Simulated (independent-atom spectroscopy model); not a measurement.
## CsVI₃: microprobe k-ratios

Material: CsVI₃, density 4.843 g/cm³ (from a cell in the Crystallography Open Database). k-ratios are calculated against notional pure-element standards by Monte Carlo with 8000 tracks; absorption is included, secondary fluorescence is not, and H to Be give no line.

Input settings:

```yaml
task: "epma"
elements: ["Cs", "V", "I"]
counts: [1, 1, 3]
density: 4.843   # g/cm^3
beam_energy: 20.0   # keV
take_off_angle: 40   # deg
```

Beam 20 keV at normal incidence, take-off angle 40°.

| line | mass share (%) | k-ratio | k / mass fraction | escaping fraction | mean depth (nm) |
| --- | --- | --- | --- | --- | --- |
| Cs Lα | 23.5 | 0.234 | 0.99 | 0.89 | 540 |
| V Kα | 9.0 | 0.0832 | 0.92 | 0.79 | 530 |
| I Lα | 67.4 | 0.668 | 0.99 | 0.86 | 550 |

Run: 0.99 s of CPU time on 1 thread of Intel(R) Xeon(R) Processor @ 2.60GHz (shared host), peak memory 0.87 GiB. The time includes the standards where they had not yet been cached.
